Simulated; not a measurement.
Relaxed-ion elastic tensor of ZrN (rock salt, Fm-3m) in GPa (Voigt order), DFT-r²SCAN with PAW potentials; density 7.25 g/cm³, 12.06 Å³ per atom.

```
553  117  117  0.0  0.0  0.0
117  553  117  0.0  0.0  0.0
117  117  553  0.0  0.0  0.0
0.0  0.0  0.0  129  0.0  0.0
0.0  0.0  0.0  0.0  129  0.0
0.0  0.0  0.0  0.0  0.0  129
```

Is the crystal mechanically stable?

Yes: the smallest eigenvalue of C is 129 GPa.

Work out the Voigt, Reuss and Hill averages.

K_V = 263, K_R = 263, K_H = 263; G_V = 164, G_R = 154, G_H = 159 GPa.

Give Young's modulus, Poisson's ratio, Pugh's ratio and the universal anisotropy index.

E = 9KG/(3K + G) = 397 GPa; ν = 0.25; K/G = 1.65 (near the Pugh limit of 1.75, no verdict); A_U = 5G_V/G_R + K_V/K_R − 6 = 0.34.

Estimate the sound speeds and the Debye temperature.

v_l = √((K + 4G/3)/ρ) = 8090 m/s, v_t = √(G/ρ) = 4680 m/s, mean 5200 m/s; Θ = (h/k)(3n/4πV)^(1/3) v_m = 675 K.

Give the Zener ratio and Young's modulus along [100], [110] and [111].

A = 2C44/(C11 − C12) = 0.59; 1/E = S11 − 2(S11 − S12 − S44/2)Γ with Γ = 0, 1/4, 1/3 gives 512, 363, 331 GPa.

Solve the Christoffel equation for the three sound speeds along [100], [110], [111].

Eigenvalues of C_ijkl n_j n_l equal ρv². In km/s, slowest first: [100] 4.21, 4.21, 8.74; [110] 4.21, 5.48, 8.00; [111] 5.09, 5.09, 7.74.

Symmetry was held in the r²SCAN relaxation; of distortions, only those at the zone centre were tested. No spin polarisation was allowed. With an odd number of electrons in the cell and no spin polarisation, the count alone makes it a metal. As this level gives no gap, shear constants depend on the k-mesh and smearing (Fermi–Dirac, 0.1 eV here).

Potentials: the later of the program's two PAW sets.
